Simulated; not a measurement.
BaO2:
```
BaO2
1.0
   -1.91768     1.91768     3.46169
    1.91768    -1.91768     3.46169
    1.91768     1.91768    -3.46169
Ba O
1 2
Direct
  0.00000   0.00000   0.00000
  0.39227   0.39227   0.00000
  0.60773   0.60773   0.00000
```

Relaxed with PBE. Special points in fractions of this cell's reciprocal vectors: Γ (0.000, 0.000, 0.000); X (0.000, 0.000, 0.500); P (0.250, 0.250, 0.250); N (0.000, 0.500, 0.000); M (0.500, 0.500, -0.500); S (0.327, 0.673, -0.327); S0 (-0.327, 0.327, 0.327); R (-0.153, 0.153, 0.500); G (0.500, 0.500, -0.153).

Task: List the band energies nearest the valence-band maximum at these points for DFT-PBE with PAW potentials.

Result: In eV from the valence-band maximum; about four levels below and three above (degenerate sets whole), none deeper than 8.9 eV; points with the same levels are listed once.

```
k                    below           above
-  -----------------------  --------------
Γ  -3.45 -3.45 -1.05 -1.05  3.37 4.63 4.97
X  -3.20 -3.10 -2.11 -0.25  4.67 6.23 6.51
P  -3.22 -3.22 -1.13 -1.13  3.47 6.36 6.36
N  -4.60 -4.45 -0.46 -0.34  3.08 4.99 5.97
M    -3.46 -3.46 0.00 0.00  2.31 4.14 5.82
S  -4.32 -4.21 -0.29 -0.19  4.30 4.54 5.55
R  -3.90 -3.28 -1.47 -0.20  4.53 5.88 6.55
```

Space group I4/mmm (MoSi2 or CaC2 type). The first step of the workflow began from a Materials Project structure, measured or hypothetical; the Crystallography Open Database files this formula in space group No. 139, but the cells were not matched. Whether it is the stable phase at ambient conditions was not checked. The PBE relaxation kept the symmetry of its start; whether a distortion lowers the energy is not shown. Spin–orbit coupling is left out wherever it is not named.

Potentials: the later of the program's two PAW sets.
